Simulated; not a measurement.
SrAg2Ge2:
```cif
data_Ag2Ge2Sr
_chemical_formula_sum 'Ge2 Ag2 Sr1'
_space_group_name_H-M_alt 'P 1'
_space_group_IT_number 1
_cell_length_a 6.18684
_cell_length_b 6.18684
_cell_length_c 6.18684
_cell_angle_alpha 138.173
_cell_angle_beta 138.173
_cell_angle_gamma 60.637
loop_
_space_group_symop_operation_xyz
  'x, y, z'
loop_
_atom_site_label
_atom_site_type_symbol
_atom_site_fract_x
_atom_site_fract_y
_atom_site_fract_z
_atom_site_occupancy
Ge1 Ge 0.38479 0.38479 0.00000 1
Ge2 Ge 0.61521 0.61521 0.00000 1
Ag1 Ag 0.75000 0.25000 0.50000 1
Ag2 Ag 0.25000 0.75000 0.50000 1
Sr1 Sr 0.00000 0.00000 0.00000 1
```

Relaxed with PBEsol.

**Question.** Which orbitals make up the states near the Fermi level at the PBEsol level (PAW)?

**Answer.** Within 0.5 eV of the Fermi level: Ge 4p 65 %, Ag 4d 11 %, outside the projected shells 14 %. Projections are on Löwdin-orthogonalised atomic valence shells; empty p or d shells of many metals are not among them.

**Question.** Tabulate the density of states.

**Answer.** States/eV per cell of 5 atoms, in 0.25 eV bins, energy from the Fermi level.

| E (eV) | total | Ag 4d | Ge 4p | Ag 5s |
|---|---|---|---|---|
| -7.85 | 1.60 | 0.42 | 0.21 | 0.04 |
| -7.60 | 0.00 | 0.00 | 0.00 | 0.00 |
| -7.35 | 0.00 | 0.00 | 0.00 | 0.00 |
| -7.10 | 0.00 | 0.00 | 0.00 | 0.00 |
| -6.85 | 0.00 | 0.00 | 0.00 | 0.00 |
| -6.60 | 0.00 | 0.00 | 0.00 | 0.00 |
| -6.35 | 0.00 | 0.00 | 0.00 | 0.00 |
| -6.10 | 0.46 | 0.30 | 0.12 | 0.02 |
| -5.85 | 4.42 | 3.16 | 0.82 | 0.32 |
| -5.60 | 9.36 | 7.69 | 1.20 | 0.29 |
| -5.35 | 8.82 | 7.45 | 1.03 | 0.17 |
| -5.10 | 15.47 | 13.85 | 1.12 | 0.18 |
| -4.85 | 13.47 | 12.11 | 0.92 | 0.21 |
| -4.60 | 17.21 | 16.25 | 0.54 | 0.19 |
| -4.35 | 7.58 | 6.76 | 0.38 | 0.13 |
| -4.10 | 2.48 | 1.76 | 0.39 | 0.11 |
| -3.85 | 1.97 | 1.18 | 0.48 | 0.13 |
| -3.60 | 1.62 | 0.58 | 0.69 | 0.20 |
| -3.35 | 1.49 | 0.41 | 0.71 | 0.18 |
| -3.10 | 1.35 | 0.30 | 0.70 | 0.14 |
| -2.85 | 1.15 | 0.23 | 0.62 | 0.09 |
| -2.60 | 1.33 | 0.31 | 0.62 | 0.07 |
| -2.35 | 2.45 | 0.63 | 1.19 | 0.23 |
| -2.10 | 2.78 | 0.62 | 1.45 | 0.32 |
| -1.85 | 2.13 | 0.37 | 1.25 | 0.19 |
| -1.60 | 2.13 | 0.32 | 1.36 | 0.15 |
| -1.35 | 2.56 | 0.35 | 1.73 | 0.13 |
| -1.10 | 2.92 | 0.36 | 2.01 | 0.12 |
| -0.85 | 3.04 | 0.36 | 2.11 | 0.10 |
| -0.60 | 2.50 | 0.30 | 1.71 | 0.08 |
| -0.35 | 1.92 | 0.22 | 1.26 | 0.07 |
| -0.10 | 1.57 | 0.17 | 1.01 | 0.06 |
| 0.15 | 1.44 | 0.15 | 0.93 | 0.05 |
| 0.40 | 1.39 | 0.14 | 0.90 | 0.05 |
| 0.65 | 1.18 | 0.11 | 0.75 | 0.04 |
| 0.90 | 1.06 | 0.09 | 0.60 | 0.07 |
| 1.15 | 0.93 | 0.07 | 0.50 | 0.08 |
| 1.40 | 0.89 | 0.06 | 0.46 | 0.07 |
| 1.65 | 2.11 | 0.10 | 0.80 | 0.20 |
| 1.90 | 2.05 | 0.08 | 0.73 | 0.18 |
| 2.15 | 1.81 | 0.07 | 0.62 | 0.16 |
| 2.40 | 1.68 | 0.06 | 0.51 | 0.18 |
| 2.65 | 1.63 | 0.05 | 0.43 | 0.23 |
| 2.90 | 1.71 | 0.04 | 0.36 | 0.30 |
| 3.15 | 2.62 | 0.06 | 0.45 | 0.51 |
| 3.40 | 3.07 | 0.05 | 0.41 | 0.62 |
| 3.65 | 3.49 | 0.05 | 0.39 | 0.54 |
| 3.90 | 3.94 | 0.06 | 0.50 | 0.44 |
| 4.15 | 3.29 | 0.05 | 0.45 | 0.30 |
| 4.40 | 3.15 | 0.04 | 0.44 | 0.23 |
| 4.65 | 3.78 | 0.04 | 0.51 | 0.26 |
| 4.90 | 4.10 | 0.04 | 0.53 | 0.28 |

Space group I4/mmm. The workflow started from an entry of the Crystallography Open Database (COD). Its standing as an ambient phase is unchecked. The PBEsol relaxation kept the symmetry of its start; its stability against distortions is not shown here. No spin polarisation was allowed. Scalar-relativistic: spin–orbit coupling is off unless named, which matters more the heavier the elements.

Potentials: the later of the program's two PAW sets.
